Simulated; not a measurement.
Input:

Input:
```yaml
crystal:
  lattice:
    - [4.4606969531, -2.758650832, 0.0]
    - [4.4606969531, 2.758650832, 0.0]
    - [0.0, 0.0, 4.8651476593]
  atoms:
    - { symbol: Si, position: [0.0256775623, 0.327478924, 0.2710618435] }
    - { symbol: Si, position: [0.9743224377, 0.672521076, 0.7710618435] }
    - { symbol: Si, position: [0.672521076, 0.9743224377, 0.2710618435] }
    - { symbol: Si, position: [0.327478924, 0.0256775623, 0.7710618435] }
    - { symbol: N, position: [0.0941407127, 0.3422121779, 0.6162152665] }
    - { symbol: N, position: [0.9058592873, 0.6577878221, 0.1162152665] }
    - { symbol: N, position: [0.6577878221, 0.9058592873, 0.6162152665] }
    - { symbol: N, position: [0.3422121779, 0.0941407127, 0.1162152665] }
    - { symbol: O, position: [0.7879218959, 0.2120781041, 0.21817578] }
    - { symbol: O, position: [0.2120781041, 0.7879218959, 0.71817578] }
kpoints:
  mp_grid: { grid: [6, 6, 6] }
  band_path:
    path:
      - [[0.0, 0.0, 0.0], [0.5, 0.5, 0.0], [0.3456154423, 0.6543845577, 0.0]]  # Γ-Y-F_0
      - [[-0.3456154423, 0.3456154423, 0.0], [0.0, 0.0, 0.0], [0.0, 0.0, 0.5], [-0.3456154423, 0.3456154423, 0.5]]  # Δ_0-Γ-Z-B_0
      - [[0.3456154423, 0.6543845577, 0.5], [0.5, 0.5, 0.5], [0.5, 0.5, 0.0]]  # G_0-T-Y
      - [[0.0, 0.0, 0.0], [0.0, 0.5, 0.0], [0.0, 0.5, 0.5], [0.0, 0.0, 0.5], [0.5, 0.5, 0.5]]  # Γ-S-R-Z-T
      - [VBM, CBM]
    npoints: 10
basis: { xc_grid: 2 }
hamiltonian:
  xc: pbesol
  pseudopotentials: { kind: paw }
scf:
  n_extra_bands: 20
  convergence: { dr2_threshold: 0.0000000001 }
  occupations: { method: fixed }
checkpoint: { write: static.run }
output:
  forces: true
  stress: true
  eigenvalues: true
  cutoff_correction: 700 eV
  dos:
    e_range: [-15.0, 12.0]
    de: 0.05
    nscf_kmesh: { grid: [9, 9, 9] }
    projected: { site_lists: { cell: [N, O, Si] } }
```

Output (shortened):

```
Pseudopotential: Si, paw, valence charge 4
Pseudopotential: N, paw, valence charge 5
Pseudopotential: O, paw, valence charge 6
Functional definition: PBEsol
Crystal: 10 atoms, lattice volume = 119.736 Å³
Basis set: ecut = 420 eV, 2319 PW (Γ), exchange–correlation on 72×72×72 points (8 copies of the dense FFT grid, shifted against one another)
Bands: 44, of which v1, the nominal top of the filled ones, is band 24 counted from 1 (23 counted from 0)
Symmetry: 4 space group operations
Space group: Cmc21 (ITA 36), of the structure as read, at distance tolerance 4.9e-5 Å
k-points: 52 of 216 (time reversal used)
SCF iter   1: F=—  HF=-5133.774707 eV  |F-HF|=—  |Δ(HF+E_count)|=         —  Δρ=1.02e-2  dr2=1.11e-1  ethr=1.77e-3  ⟨swp⟩=5.0  Hψ=9276  notcnv=0  defer=925
preconditioner: auto → Resta (q_TF=auto, 2.343 Å⁻¹)
SCF iter   2: F=—  HF=-5133.743359 eV  |F-HF|=—  |Δ(HF+E_count)|=   3.13e-2  Δρ=1.67e-3  dr2=2.05e-3  ethr=2.30e-4  ⟨swp⟩=2.9  Hψ=3985  notcnv=0  defer=933
SCF iter   3: F=—  HF=-5133.743428 eV  |F-HF|=—  |Δ(HF+E_count)|=   6.88e-5  Δρ=8.68e-4  dr2=6.21e-4  ethr=4.28e-6  ⟨swp⟩=2.8  Hψ=2520  notcnv=0  defer=936
SCF iter   4: F=—  HF=-5133.743557 eV  |F-HF|=—  |Δ(HF+E_count)|=   1.29e-4  Δρ=3.80e-4  dr2=1.49e-4  ethr=1.29e-6  ⟨swp⟩=2.8  Hψ=2873  notcnv=0  defer=935
SCF iter   5: F=—  HF=-5133.743535 eV  |F-HF|=—  |Δ(HF+E_count)|=   2.18e-5  Δρ=6.93e-5  dr2=5.73e-6  ethr=3.11e-7  ⟨swp⟩=2.0  Hψ=2521  notcnv=0  defer=750
SCF iter   6: F=—  HF=-5133.743639 eV  |F-HF|=—  |Δ(HF+E_count)|=   1.04e-4  Δρ=1.77e-5  dr2=3.44e-7  ethr=1.19e-8  ⟨swp⟩=2.0  Hψ=2830  notcnv=0  defer=717
SCF iter   7: F=—  HF=-5133.743636 eV  |F-HF|=—  |Δ(HF+E_count)|=   3.45e-6  Δρ=3.30e-6  dr2=1.77e-8  ethr=7.16e-10  ⟨swp⟩=2.0  Hψ=2621  notcnv=0  defer=706
SCF iter   8: F=—  HF=-5133.743636 eV  |F-HF|=—  |Δ(HF+E_count)|=   4.25e-8  Δρ=6.60e-7  dr2=5.30e-10  ethr=3.68e-11  ⟨swp⟩=2.1  Hψ=2698  notcnv=0  defer=706
SCF iter   9: F=-5133.743636 eV  HF=-5133.743636 eV  |F-HF|=1.82e-11  |Δ(HF+E_count)|=   1.19e-9  Δρ=9.94e-8  dr2=1.05e-11  ethr=1.00e-12  ⟨swp⟩=15.1  Hψ=16184  notcnv=0
SCF 1 converged in 9 iterations: F = -5133.743636 eV  dr2 = 1.05e-11
NSCF: frozen V_eff on 52 k-points
NSCF: frozen V_eff on 52 k-points
NSCF: frozen V_eff on 52 k-points
NSCF: frozen V_eff on 40 k-points
NSCF: frozen V_eff on 7 k-points
NSCF: frozen V_eff on 5 k-points
NSCF: frozen V_eff on 5 k-points
NSCF: frozen V_eff on 5 k-points
NSCF: frozen V_eff on 125 k-points
NSCF: frozen V_eff on 125 k-points
SCF converged after 9 iterations
Free energy (F): -5133.743636 eV
Harris-Foulkes:  -5133.743636 eV  (|F-HF|=1.82e-11)
Internal energy: -5133.743636 eV  (E = F + TS)
E sigma→0 (E₀):  -5133.743636 eV
Estimated correction to a cutoff of 700 eV: -0.032639 eV
Fermi energy:    5.272704 eV
--- Per-component energies (eV) ---
  E_band       = -89.050255
  E_kinetic    = 1073.918331
  E_local      = -2264.221746  (includes V_loc(G=0)·N_el)
  E_nonlocal   = 376.879353
  E_hartree    = 788.535281
  E_xc         = -610.386467
  E_vxc        = -688.789055  (∫ρ·V_xc dr)
  E_paw        = -2795.519138  (= ΣΔE_a)
  E_vpaw       = -163.913261  (= ΣTr[D̂ρ^β])
  E_aug_tail   = 0.005517  (compensation charges beyond the density's cutoff)
  E_ewald      = -1703.263980
  E_core_change = 0.309214  (= ΣΔE_core)
  E_smearing   =  0.000000  (= −TS)
  E_closure    = 0.000000  (closes the sum)
  Σ components = -5133.743636   (vs F -5133.743636, Δ=0.00e0)
  [band-id]    e_kinetic+e_local+e_nonlocal+2·e_hartree+e_vxc+e_vpaw+e_augmentation_tail = -89.050300   (vs E_band -89.050255, Δ=-4.48e-5)
--- Forces (eV/Å), atoms counted from 1 ---
  atom   1  Si    -0.00000952    -0.00002031     0.00032672
  atom   2  Si     0.00000952     0.00002031     0.00032672
  atom   3  Si     0.00000952    -0.00002031     0.00032672
  atom   4  Si    -0.00000952     0.00002031     0.00032672
  atom   5  N     -0.00017543     0.00003395    -0.00049578
  atom   6  N      0.00017543    -0.00003395    -0.00049578
  atom   7  N      0.00017543     0.00003395    -0.00049578
  atom   8  N     -0.00017543    -0.00003395    -0.00049578
  atom   9  O      0.00000000    -0.00022305     0.00033774
  atom  10  O      0.00000000     0.00022305     0.00033774
  max |Σ_I F_I| component: 7.55e-7 eV/Å
--- Stress (GPa, compression-positive) ---
       -0.012335       0.000000       0.000000
        0.000000       0.011367       0.000000
        0.000000       0.000000      -0.007763
  P = ⅓ Tr σ = -0.0029 GPa (-0.029 kbar)
--- Band table (eV; the first three rows and the last of 52) ---
  k-point 0: bands = ["-14.0137", "-13.5111", "-10.8854", "-9.1580", "-8.9815", "-8.9003", "-3.8370", "-3.5218", "-3.0372", "-0.8676", "-0.3443", "-0.2359", "0.0625", "0.8478", "1.2119", "1.8847", "2.2357", "3.0527", "3.2503", "3.5566", "3.5751", "4.2193", …
  k-point 1: bands = ["-13.9741", "-13.5384", "-10.8068", "-9.1321", "-9.1198", "-8.9640", "-3.9579", "-3.7415", "-2.6089", "-0.9461", "-0.3816", "-0.2867", "0.5001", "1.0298", "1.1868", "1.7744", "2.2818", "3.0800", "3.1879", "3.3012", "3.5311", "4.1562", …
  k-point 2: bands = ["-13.8698", "-13.6177", "-10.5673", "-9.6437", "-9.0307", "-8.9372", "-4.1940", "-4.1157", "-1.5434", "-0.9547", "-0.5849", "-0.1451", "0.6886", "1.2325", "1.2664", "1.6841", "2.2824", "2.4814", "3.2064", "3.4414", "3.5094", "4.0247", …
  k-point 51: bands = ["-13.6099", "-13.6099", "-10.5757", "-10.5757", "-8.9536", "-8.9536", "-2.8923", "-2.8923", "-2.1870", "-2.1870", "0.4304", "0.4304", "0.5749", "0.5749", "1.5552", "1.5552", "2.1543", "2.1543", "2.9504", "2.9504", "3.6835", "3.6835", …
```

Cost: about 2.1 core-minutes (a rough figure) on shared cores.

Space group Cmc2_1. The workflow started from a Materials Project entry (that database holds measured and hypothetical structures alike); the Crystallography Open Database files this formula in space group No. 36, but the cells were not matched. Its standing as an ambient phase is unchecked. The cell was relaxed with PBEsol under the symmetry of its start; its stability against distortions is not shown here.

Potentials: the later of the program's two PAW sets.

The program is a plane-wave DFT code.
